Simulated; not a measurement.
TiC (rock salt, space group No. 225) at seven volumes, DFT-LDA with PAW potentials, scaled uniformly. One row is withheld.

| V (Å³/atom) | P (GPa) |
|---|---|
| 8.799 | 32.09 |
| 9.089 | 19.73 |
| 9.379 | 9.11 |
| 9.669 | -0.02 |
| 9.959 | -7.88 |
| 10.249 | ? |
| 10.539 | -20.46 |

Fit the shown pressures and predict the withheld one.

Third-order Birch–Murnaghan: P = (3/2)B₀(x^(7/2) − x^(5/2))[1 + (3/4)(B′ − 4)(x − 1)] with x = (V₀/V)^(2/3). Least squares on the six rows gives V₀ = 9.668 Å³/atom, B₀ = 282.0 GPa, B′ = 4.00. At V = 10.249, x = 0.9618 and P = -14.65 GPa. The run itself gave -14.64 GPa.

Space group Fm-3m (rock salt). Symmetry was held in the LDA relaxation. No spin polarisation was allowed.

Potentials: the earlier of the program's two PAW sets. The files were generated under PBE; for other functionals the program regenerates the frozen cores, and for LDA and PBEsol the local potential too.
